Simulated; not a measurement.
Question: BaZrS$_{3}$ in space group Pnma (No. 62; Ba on 4c, Zr on 4b, S on 4c, S on 8d) is relaxed with the unnamed program at the r²SCAN level (PAW). What lattice parameters of the conventional cell result?

Answer: a = 7.129 Å, b = 10.026 Å, c = 7.039 Å.

Question: Give the free coordinates with the occupied sites.

Answer: In one choice of origin and axes:

| atom | site | symmetry | x | y | z |
|---|---|---|---|---|---|
| Ba | 4c | .m. | 0.0465 | 0.2500 | 0.0098 |
| Zr | 4b | -1 | 0.0000 | 0.0000 | 0.5000 |
| S | 4c | .m. | 0.0058 | 0.7500 | 0.4372 |
| S | 8d | 1 | 0.2886 | 0.0328 | 0.2885 |

Question: Is it a metal or does it have a gap at this level?

Answer: A gap of 1.36 eV, direct.

The cell was relaxed with r²SCAN under the symmetry of its start. The run is not spin-polarised. Scalar-relativistic: spin–orbit coupling is off unless named, which matters more the heavier the elements.

Potentials: the later of the program's two PAW sets.
